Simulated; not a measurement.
YNbN$_{3}$ (cubic perovskite, Pm-3m) at seven volumes, DFT-r²SCAN with PAW potentials, scaled uniformly. One row is withheld.

```json
[
 {"V (Å³/atom)": "11.937", "P (GPa)": "23.42"},
 {"V (Å³/atom)": "12.330", "P (GPa)": "14.25"},
 {"V (Å³/atom)": "12.724", "P (GPa)": "?"},
 {"V (Å³/atom)": "13.117", "P (GPa)": "0.00"},
 {"V (Å³/atom)": "13.511", "P (GPa)": "-5.85"},
 {"V (Å³/atom)": "13.904", "P (GPa)": "-10.93"},
 {"V (Å³/atom)": "14.298", "P (GPa)": "-15.35"}
]
```

Q: Fit the shown pressures and predict the withheld one.

A: P = (3/2)B₀(x^(7/2) − x^(5/2))[1 + (3/4)(B′ − 4)(x − 1)] with x = (V₀/V)^(2/3). Least squares on the six rows gives V₀ = 13.113 Å³/atom, B₀ = 208 GPa, B′ = 3.76. At V = 12.724, x = 1.0203 and P = 6.63 GPa. The run itself gave 6.68 GPa.

The start of the workflow was typed in or built on a structure type; neither database checked (COD, Materials Project) lists it. Its standing as an ambient phase is unchecked. Symmetry was held in the r²SCAN relaxation; its stability against distortions is not shown here. The runs were spin-polarised, and the magnetic state changes along the series: the two smallest volumes have no moment, while the cell carries about 0.21 μB at 12.724 Å³/atom and 0.27 to 0.34 μB at the three largest volumes. One smooth equation of state passes over this change. Other orbital occupations were not tried.

Potentials: the earlier of the program's two PAW sets.
